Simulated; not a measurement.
## FeCo (CsCl type), scan of one atom of the cell

Starting cell, FeCo (CsCl type):

```xyz
2
Lattice="2.8387 0.0000 0.0000 0.0000 2.8387 0.0000 0.0000 0.0000 2.8387" Properties=species:S:1:pos:R:3 pbc="T T T"
Fe     0.0000     0.0000     0.0000
Co     1.4193     1.4193     1.4193
```

Scan: atom 1 (Fe, nearest neighbour Co at 2.458 Å; its periodic images, 2.8 Å or more away, move with it) is displaced along Cartesian z, direction (0.000, 0.000, 1.000) in Cartesian axes, by s. The other atoms stay.

Level of theory: r2SCAN (plane waves to 500 eV, PAW, scalar-relativistic). k mesh 13×13×13 (Γ-centred), Fermi-Dirac smearing 0.05 eV. E stands for the smeared free energy. Compression counts positive. With partly filled bands, energies and forces of such displacements shift with the k mesh and the smearing. F∥ is the force on the atom along that direction. On this mesh the relaxed cell isn't quite at rest: it carries a pressure of 0.1 GPa (compression positive) at the zero of the scan. FeCo was relaxed with its symmetry unable to fall. Relaxed FeCo ends ferromagnetic. The magnetic order is the one the run started from; other orders were not tried. The zero of ΔE is the undisplaced structure.

```
s (Å)   ΔE (meV/cell)  P (GPa)  moment (μB/cell)  F∥ (eV/Å)
------  -------------  -------  ----------------  ---------
-0.490            955     16.9              4.62      3.645
-0.392            625     11.5              4.69      3.076
-0.294            356      6.7              4.75      2.387
-0.196            159      3.1              4.80      1.622
-0.098             40      0.9              4.83      0.811
0.000               0      0.1              4.84      0.000
0.098              40      0.9              4.83     -0.811
0.196             159      3.1              4.80     -1.622
0.294             356      6.7              4.75     -2.387
0.392             625     11.5              4.69     -3.076
0.490             955     16.9              4.62     -3.645
```

Derived quantities:

```
Item                                                                                                                                              Value
--------------------------------------------------------  ---------------------------------------------------------------------------------------------
Energy at s = 0.490 Å                                                                                                                      955 meV/cell
Force along the line at s = -0.490 Å                                                                                                          3.64 eV/Å
Symmetry of the curve                                                                                                     even: the same for both signs
Shape of the curve                                                                       a single well with its minimum at or next to zero displacement
Force constant k = d²E/ds² at s = 0 (finite differences)                                                                                     8.28 eV/Å²
Harmonic estimate at the end of the scan                  ½ks² = 994 meV/cell against the computed 955 meV/cell, so the well is close to harmonic there
Zone-centre optical wavenumber from k                                                                                                          280 cm⁻¹
```

(A displaced cell: forces are minus the slopes of the energy, force constants its curvatures, and phonons follow from these.)
